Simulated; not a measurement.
Te$_{2}$Pd in space group P-3m1 (No. 164; Te on 2d, Pd on 1a) under volume change, the unnamed program at the PBEsol level (PAW), shape and atoms relaxed at each volume.

```
V (Å³/atom)  E − E(relaxed) (meV/atom)  P (GPa)
-----------  -------------------------  -------
21.732                            52.9     8.89
22.449                            21.6     5.24
23.165                             5.0     2.32
23.882                             0.0     0.00
24.598                             4.3    -1.82
25.315                            15.6    -3.15
26.031                            31.6    -3.92
```

**Question.** What does a third-order Birch–Murnaghan fit give for V₀, B₀ and B′?

**Answer.** V₀ = 23.88 Å³/atom, B₀ = 66.1 GPa, B′ = 7.9.

The workflow started from a Materials Project entry (that database holds measured and hypothetical structures alike); the Crystallography Open Database files this formula in space group No. 164, but the cells were not matched. Its standing as an ambient phase is unchecked. The cell was relaxed with PBEsol under the symmetry of its start; of distortions, only those at the zone centre were tested. The run is not spin-polarised. Spin–orbit coupling is left out wherever it is not named.

Potentials: the later of the program's two PAW sets.
